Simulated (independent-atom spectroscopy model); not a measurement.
Model calculation of the refractive index n = 1 − δ + i β from Henke atomic scattering factors, independent atoms; the tables cover 30 eV to 30 keV.

The intended calculation: Rb₄V₅CdClO₁₅, density 3.276 g/cm³, photon energy 22162.9 eV.

Question: This was typed. What does the program do?

```yaml
formula: Rb4V5CdClO15
density: 3.276   # g/cm3
photon_energy: 5   # eV
```

Answer: It refuses the input: photon energy outside the tables. The typed 5 eV is below 30 eV. The sound input gives δ = 1.260e-06 and β = 3.010e-08.
